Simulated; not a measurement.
ReW (L1₀ or tetragonal B2, P4/mmm), a = 2.803 Å, b = 2.803 Å, c = 3.879 Å, α = 90.00°, β = 90.00°, γ = 90.00°.

Relaxed with PBEsol.

Q: Decompose the optical modes at the zone centre into irreducible representations, and say which are infrared and Raman allowed.

A: Point group 4/mmm: Γ_opt = A2u + Eu. Infrared: A2u, Eu. Raman: none.

Q: Assign frequencies (DFPT, PBEsol in a plane-wave PAW code).

A: Eu 115, A2u 227 cm⁻¹.

The cell is a constructed one: a structure type filled with these elements; neither database checked (COD, Materials Project) lists it. Whether it is the stable phase at ambient conditions was not checked. The cell was relaxed with PBEsol under the symmetry of its start; whether a distortion lowers the energy is not shown. The run is not spin-polarised. As this level gives no gap, phonon frequencies hold no LO–TO term and depend on the k-mesh and smearing (Fermi–Dirac, 0.1 eV here). Axis ratios of metals converge slowly with the k-mesh, so a and c are less sure than the volume. Spin–orbit coupling is left out wherever it is not named.

Potentials: the earlier of the program's two PAW sets. The files were generated under PBE; for other functionals the program regenerates the frozen cores, and for LDA and PBEsol the local potential too.
